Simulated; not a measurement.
NbAs (NbAs type, space group I4_1md)

```
NbAs
1.0
   -1.71967     1.71967     5.79648
    1.71967    -1.71967     5.79648
    1.71967     1.71967    -5.79648
Nb As
2 2
Direct
  0.99874   0.99874   0.00000
  0.74874   0.24874   0.50000
  0.41726   0.41726   0.00000
  0.16726   0.66726   0.50000
```

In this cell atom 3 (As, nearest neighbour Nb at 2.603 Å; its periodic images, 3.4 Å or more away, move with it) is moved by s towards the nearest neighbour, unit vector (0.000, 0.661, -0.751); all other atoms and the cell stay fixed.

Level of theory: PBEsol (plane waves to 420 eV, PAW, scalar-relativistic). k mesh 15×15×15 (Γ-centred), Fermi-Dirac smearing 0.05 eV. Left out: 2 of 11 points, with atoms too close for the PAW data. With partly filled bands, energies and forces of such displacements shift with the k mesh and the smearing. F∥ is the force on the atom along that direction. At this level the bands of NbAs touch or barely overlap. NbAs is run without spin polarisation. NbAs was relaxed with its symmetry unable to fall. Relaxed NbAs has the space group of a phase filed in the COD or a table of measured cells, and wasn't matched to it further.

```
s (Å)   F∥ (eV/Å)
------  ---------
-0.780     11.160
-0.624      9.090
-0.468      6.777
-0.312      4.376
-0.156      2.135
0.000       0.000
0.156      -2.353
0.312      -5.509
0.468     -10.225
```

Problem. What is the force constant k = d²E/ds² of this move at s = 0?

Solution. 13.9 eV/Å². The forces along the line at the two nearest points give (2.135 − (-2.353)) / (2·0.156) = 14.38 eV/Å²; the next pair corrects for the finite step.

(For displaced atoms, the force is minus the slope of the energy, and its curvature is a force constant, which sets phonon frequencies.)
